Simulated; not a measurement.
A starting guess for Ta:

```xyz
1
Lattice="-1.6550 1.6550 1.6550 1.6550 -1.6550 1.6550 1.6550 1.6550 -1.6550" Properties=species:S:1:pos:R:3 pbc="T T T"
Ta     0.0000     0.0000     0.0000
```

Problem. What pressure does the unnamed program at the PBE level (PAW) find here?

Solution. 1.7 GPa.

Problem. Cell and atoms are relaxed under the start's symmetry. What changes?

Solution. The volume grows by 0.8 % and the energy changes by -1 meV/atom; space group Im-3m. Structure at the end of this first relaxation, on a 14×14×14 k-mesh:
```xyz
1
Lattice="-1.6595 1.6595 1.6595 1.6595 -1.6595 1.6595 1.6595 1.6595 -1.6595" Properties=species:S:1:pos:R:3 pbc="T T T"
Ta     0.0000     0.0000     0.0000
```

The cell was relaxed with PBE under the symmetry of its start. The run is not spin-polarised. Spin–orbit coupling is left out wherever it is not named.

Potentials: the earlier of the program's two PAW sets.
